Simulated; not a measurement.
Input file for the unnamed code:

Unnamed-code input:
```yaml
crystal:
  lattice:
    - [-3.1961712784, 5.5562608388, 2.7962900973]
    - [3.1961712784, -5.5562608388, 2.7962900973]
    - [3.1961712784, 5.5562608388, -2.7962900973]
  atoms:
    - { symbol: Si, position: [0.75, 0.75, 0.0] }
    - { symbol: Si, position: [0.25, 0.25, 0.0] }
    - { symbol: S, position: [0.8962981624, 0.8191835264, 0.7154816887] }
    - { symbol: S, position: [0.1037018376, 0.1808164736, 0.2845183113] }
    - { symbol: S, position: [0.6037018376, 0.3191835264, 0.922885364] }
    - { symbol: S, position: [0.3962981624, 0.6808164736, 0.077114636] }
kpoints:
  mp_grid: { grid: [7, 7, 7] }
  band_path:
    path:
      - [[0.0, 0.0, 0.0], [0.5, -0.5, 0.5], [0.3327246325, -0.3327246325, 0.6672753675]]  # Γ-X-F_0
      - [[-0.3327246325, 0.3327246325, 0.3327246325], [0.0, 0.0, 0.0], [0.3133197523, 0.3133197523, -0.3133197523]]  # Σ_0-Γ-Λ_0
      - [[0.6866802477, -0.3133197523, 0.3133197523], [0.5, -0.5, 0.5]]  # G_0-X
      - [[0.0, 0.0, 0.0], [0.0, 0.5, 0.0], [0.25, 0.25, 0.25], [0.5, 0.0, 0.0], [0.0, 0.0, 0.0], [0.0, 0.0, 0.5], [0.25, 0.25, 0.25]]  # Γ-R-W-S-Γ-T-W
      - [VBM, CBM]
    npoints: 10
basis: { xc_grid: 2 }
hamiltonian:
  xc: pbe
  pseudopotentials: { paw: { folder: ./paw }, kind: paw }
scf:
  n_extra_bands: 12
  convergence: { dr2_threshold: 0.0000000001 }
  occupations: { method: fixed }
checkpoint: { write: static.run }
output:
  forces: true
  stress: true
  eigenvalues: true
  cutoff_correction: 700 eV
  dos:
    e_range: [-15.0, 12.0]
    de: 0.05
    nscf_kmesh: { grid: [10, 10, 10] }
    projected: { site_lists: { cell: [S, Si] } }
```

Output (shortened):

```
Pseudopotentials: kind: paw
Pseudopotential: Si, paw, valence charge 4
Pseudopotential: S, paw, valence charge 6
Functional definition: PBE
Crystal: 6 atoms, lattice volume = 198.635 Å³
Basis set: ecut = 420 eV, 3905 PW (Γ), exchange–correlation on 96×96×96 points (8 copies of the dense FFT grid, shifted against one another)
Bands: 28, of which v1, the nominal top of the filled ones, is band 16 counted from 1 (15 counted from 0)
Symmetry: 8 space group operations
Space group: Ibam (ITA 72), of the structure as read, at distance tolerance 5.8e-5 Å
k-points: 64 of 343
Initial density: superposition of atomic densities (chi_scale 0.1, normalization cell, long waves kept (reshape's long-wave potential 0.04 eV rms))
Initial wavefunctions: pseudopotential atomic-orbital guess
Eigensolver: davidson
Functional: x = pbe(κ = 0.804, μ = 0.2195149727645171), c = pbe(β = 0.06672455060314922)
SCF iter   1: F=—  HF=-4884.994984 eV  |F-HF|=—  |Δ(HF+E_count)|=         —  Δρ=3.63e-2  dr2=3.38e0  ethr=3.10e-3  ⟨swp⟩=6.7  Hψ=9141  notcnv=0  defer=603
all-band conjugate gradients solve this SCF's bands
preconditioner: auto → Resta (q_TF=auto, 2.013 Å⁻¹)
SCF iter   2: F=—  HF=-4884.067681 eV  |F-HF|=—  |Δ(HF+E_count)|=   9.27e-1  Δρ=1.70e-2  dr2=5.60e-1  ethr=3.10e-3  ⟨swp⟩=3.3  Hψ=3530  notcnv=0  defer=616
SCF iter   3: F=—  HF=-4883.949063 eV  |F-HF|=—  |Δ(HF+E_count)|=   1.19e-1  Δρ=3.64e-3  dr2=2.01e-2  ethr=1.75e-3  ⟨swp⟩=3.0  Hψ=2538  notcnv=0  defer=634
SCF iter   4: F=—  HF=-4883.955058 eV  |F-HF|=—  |Δ(HF+E_count)|=   6.00e-3  Δρ=7.16e-4  dr2=2.32e-3  ethr=6.27e-5  ⟨swp⟩=3.3  Hψ=2372  notcnv=0  defer=640
SCF iter   5: F=—  HF=-4883.955150 eV  |F-HF|=—  |Δ(HF+E_count)|=   9.20e-5  Δρ=2.53e-4  dr2=1.55e-4  ethr=7.25e-6  ⟨swp⟩=2.7  Hψ=2333  notcnv=0  defer=640
SCF iter   6: F=—  HF=-4883.955411 eV  |F-HF|=—  |Δ(HF+E_count)|=   2.61e-4  Δρ=4.63e-5  dr2=4.01e-6  ethr=4.85e-7  ⟨swp⟩=2.0  Hψ=2347  notcnv=0  defer=640
SCF iter   7: F=—  HF=-4883.955429 eV  |F-HF|=—  |Δ(HF+E_count)|=   1.79e-5  Δρ=1.01e-5  dr2=2.50e-7  ethr=1.25e-8  ⟨swp⟩=2.0  Hψ=2406  notcnv=0  defer=624
SCF iter   8: F=—  HF=-4883.955412 eV  |F-HF|=—  |Δ(HF+E_count)|=   1.78e-5  Δρ=1.84e-6  dr2=8.21e-9  ethr=7.83e-10  ⟨swp⟩=2.1  Hψ=2552  notcnv=0  defer=532
SCF iter  10: F=-4883.955412 eV  HF=-4883.955412 eV  |F-HF|=1.27e-11  |Δ(HF+E_count)|=  3.97e-10  Δρ=7.58e-8  dr2=1.40e-11  ethr=1.00e-12  ⟨swp⟩=18.6  Hψ=16529  notcnv=0
SCF 1 converged in 10 iterations: F = -4883.955412 eV  dr2 = 1.40e-11
NSCF: frozen V_eff on 46 k-points
NSCF: frozen V_eff on 46 k-points
NSCF: frozen V_eff on 46 k-points
NSCF: frozen V_eff on 46 k-points
NSCF: frozen V_eff on 46 k-points
NSCF: frozen V_eff on 28 k-points
NSCF: frozen V_eff on 16 k-points
NSCF: frozen V_eff on 18 k-points
NSCF: frozen V_eff on 7 k-points
NSCF: frozen V_eff on 20 k-points
NSCF: frozen V_eff on 4 k-points
NSCF: frozen V_eff on 12 k-points
NSCF: frozen V_eff on 4 k-points
NSCF: frozen V_eff on 125 k-points
NSCF: frozen V_eff on 171 k-points
SCF converged after 10 iterations
Free energy (F): -4883.955412 eV
Harris-Foulkes:  -4883.955412 eV  (|F-HF|=1.27e-11)
Internal energy: -4883.955412 eV  (E = F + TS)
E sigma→0 (E₀):  -4883.955412 eV
Estimated correction to a cutoff of 700 eV: -0.003168 eV
Fermi energy:    0.492302 eV
--- Per-component energies (eV) ---
  E_band       = -154.978153
  E_kinetic    = 506.821767
  E_local      = -1258.449958  (includes V_loc(G=0)·N_el)
  E_nonlocal   = 181.283732
  E_hartree    = 441.408651
  E_xc         = -468.148616
  E_vxc        = -425.511504  (∫ρ·V_xc dr)
  E_paw        = -3457.202516  (= ΣΔE_a)
  E_vpaw       = -41.939539  (= ΣTr[D̂ρ^β])
  E_aug_tail   = 0.000068  (compensation charges beyond the density's cutoff)
  E_ewald      = -829.668539
  E_smearing   =  0.000000  (= −TS)
  E_closure    = 0.000000  (closes the sum)
  Σ components = -4883.955412   (vs F -4883.955412, Δ=0.00e0)
  [band-id]    e_kinetic+e_local+e_nonlocal+2·e_hartree+e_vxc+e_vpaw+e_augmentation_tail = -154.978132   (vs E_band -154.978153, Δ=2.16e-5)
--- Forces (eV/Å), atoms counted from 1 ---
  atom   1  Si     0.00000000     0.00000000     0.00000000
  atom   2  Si     0.00000000     0.00000000     0.00000000
  atom   3  S      0.00098142     0.00086409     0.00000000
  atom   4  S     -0.00098142    -0.00086409     0.00000000
  atom   5  S      0.00098142    -0.00086409     0.00000000
  atom   6  S     -0.00098142     0.00086409     0.00000000
  max |Σ_I F_I| component: 0.00e0 eV/Å
--- Stress (GPa, compression-positive) ---
       -0.007085       0.000000       0.000000
        0.000000      -0.001622       0.000000
        0.000000       0.000000      -0.005077
  P = ⅓ Tr σ = -0.0046 GPa (-0.046 kbar)
  The stress holds the Pulay correction. Without it, at fixed plane waves, as pw.x and ABINIT print it: P = -0.0112 GPa
  The stress includes an estimate of the error left by incomplete SCF convergence (largest component 0.0000 GPa).
--- Band table (eV; the first three rows and the last of 64) ---
  k-point 0: bands = ["-13.8178", "-11.8723", "-11.3329", "-11.3155", "-6.9619", "-5.0807", "-4.0391", "-3.1238", "-3.0730", "-1.9754", "-1.9469", "-1.1784", "-1.1196", "-0.5892", "-0.5463", "0.3695", "4.3854", "4.4859", "4.6697", "5.5537", "6.1758", "6.9334", "6.9988", "7.2770", "7.4180", "7.5053", "7.6994", "7.8769"]
  k-point 1: bands = ["-13.8134", "-11.8718", "-11.3401", "-11.3210", "-6.9627", "-5.0505", "-4.0356", "-3.1128", "-3.0745", "-1.9732", "-1.9421", "-1.1912", "-1.0827", "-0.6946", "-0.5695", "0.3939", "4.4735", "4.5422", "4.7628", "5.4568", "6.1083", "6.8769", "6.9806", "7.3011", "7.4664", "7.5170", "7.7117", "7.7964"]
  k-point 2: bands = ["-13.8036", "-11.8706", "-11.3610", "-11.3288", "-6.9646", "-4.9815", "-4.0248", "-3.1081", "-3.0569", "-1.9904", "-1.9031", "-1.2211", "-0.9986", "-0.9401", "-0.6076", "0.4455", "4.4378", "4.8856", "4.9985", "5.2639", "5.9751", "6.8215", "6.9928", "7.3267", "7.3440", "7.6320", "7.6995", "7.7592"]
  k-point 63: bands = ["-13.7891", "-11.8686", "-11.3840", "-11.3540", "-6.9846", "-4.8702", "-3.9047", "-3.0307", "-3.0122", "-1.8759", "-1.8228", "-1.2711", "-1.1833", "-1.1724", "-0.7596", "0.4430", "3.9415", "4.8366", "5.3212", "5.4006", "5.4246", "6.8177", "6.8250", "7.1323", "7.3723", "7.5953", "7.8589", "8.1015"]
  band table: 28 of 28 bands, residual norms ≤ 1.0e-3 eV
```

Cost: around 2.2 core-minutes (rough) on shared cores.

The PBE relaxation kept the symmetry of its start. The volume lies over 15 % above that of the usual cell of this phase: another minimum, or an error of the functional. A crystal of weakly bound chains computed without a dispersion correction: the cell and the soft elastic constants depend strongly on that.

Potentials: the earlier of the program's two PAW sets.

The unnamed code is a plane-wave DFT program.
